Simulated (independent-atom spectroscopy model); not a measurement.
## Angle-resolved photoemission from 4.3 nm WSe₂ on Si

Calculated: angle-resolved photoelectron peak ratio of a uniform film on a substrate, with effective attenuation lengths from TPP-2M inelastic mean free paths (nominal band gaps) corrected for elastic scattering by the single-scattering albedo, Dirac-Hartree-Slater cross sections, magic-angle geometry in the dipole approximation. Angles are from the surface normal. Film WSe₂ (8.97 g/cm³) on Si (2.33 g/cm³), photon energy 1253.6 eV, peaks W 4d5/2 (film) and Si 2s (substrate).

Attenuation lengths: 1.46 nm for the film peak in the film, 1.57 nm for the substrate peak in the film and 2.33 nm in the substrate.

The ratio is R = R∞·[1 − exp(−d/(L_f cos θ))]/exp(−d/(L_s cos θ)), with L_f and L_s the first two lengths and R∞ = 1.846 the ratio of the bulk signals, which holds the third.

```tsv
emission angle (°)	film/substrate ratio
0	27.1
10	28.4
20	32.7
30	42.3
40	64.8
45	87.8
50	130
55	219
```
